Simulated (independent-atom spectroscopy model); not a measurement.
Angle-resolved photoemission from 1.8 nm BN on SiC

Model calculation of the angle-resolved photoelectron peak ratio of a uniform film on a substrate, with effective attenuation lengths from TPP-2M inelastic mean free paths (nominal band gaps) corrected for elastic scattering by the single-scattering albedo, Dirac-Hartree-Slater cross sections, magic-angle geometry in the dipole approximation. Angles are from the surface normal. Film BN (2.1 g/cm³) on SiC (3.21 g/cm³), photon energy 1486.7 eV, peaks N 1s (film) and C 1s (substrate).

Attenuation lengths: 2.85 nm for the film peak in the film, 3.11 nm for the substrate peak in the film and 2.32 nm in the substrate.

The ratio is R = R∞·[1 − exp(−d/(L_f cos θ))]/exp(−d/(L_s cos θ)), with L_f and L_s the first two lengths and R∞ = 2.355 the ratio of the bulk signals, which holds the third.

```tsv
emission angle (°)	film/substrate ratio
0	1.97
10	2.01
20	2.13
30	2.38
40	2.82
45	3.15
50	3.63
55	4.31
```
